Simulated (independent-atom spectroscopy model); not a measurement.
## Electron backscattering and penetration of Tb

Material: Tb, density 8.125 g/cm³ (from a cell in the Crystallography Open Database). Simulated by single-scattering Monte Carlo in a thick homogeneous target (6000 tracks per energy, so values carry statistical noise): Dirac partial-wave elastic cross sections of free atoms and continuous slowing down by the Joy-Luo formula, without straggling or secondary electrons. Tracks are followed down to 3 % of the beam energy or 100 eV, whichever is larger.

Input settings:

```yaml
task: "sem"
elements: ["Tb"]
counts: [1]
density: 8.125   # g/cm^3
beam_energy: [2, 7, 20]   # keV
tilt: 45   # deg
```

Beam tilt 45° from the normal.

| beam (keV) | backscatter coefficient | mean exit energy / beam energy | depth holding 99 % of tracks (nm) | median deposition depth (nm) | radius holding 90 % of exits (nm) |
| --- | --- | --- | --- | --- | --- |
| 2 | 0.51 | 0.74 | 43 | 10 | 21 |
| 7 | 0.52 | 0.78 | 230 | 60 | 120 |
| 20 | 0.55 | 0.79 | 1100 | 310 | 620 |

Run: 0.81 s of CPU time on 1 thread of Intel(R) Xeon(R) Processor @ 2.60GHz (shared host), peak memory 0.87 GiB.
